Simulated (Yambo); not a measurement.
```
GaAlN2
1.0
    3.11154     0.00000     0.00000
    0.00000     3.11154     0.00000
    0.00000     0.00000     4.37965
N Al Ga
2 1 1
Direct
  0.50000   0.00000   0.73955
  0.00000   0.50000   0.26045
  0.50000   0.50000   0.50000
  0.00000   0.00000   0.00000
```

The PBEsol cell relaxed from Materials Project entry mp-1008556 was given an isotropic strain of -1 % on all lattice vectors, and the atoms were relaxed again.

Task: Where are the main features of Im ε from RPA with local fields on PBE bands shifted by a G0W0 scissor of 1.26 eV (Yambo; 10×10×8 mesh, 41 bands, 4 Ry local-field block, 0.2 eV broadening; field along x)?

Result: Peaks at 8.4 eV (7.8), 11.4 eV (5.1), 13.8 eV (5.3), heights in brackets. Structure narrower than a few tenths of an eV can come from the finite k mesh. Convergence of the RPA response with its 10×10×8 mesh was not tested. The scissor comes from a G0W0 run whose convergence isn't established. No excitonic effects at this level. 

Spin-orbit coupling is not included.

The structure is a Materials Project entry; no match was found in the copy of COD used, and its stability was not checked.

The potentials are those of PseudoDojo's stringent table.
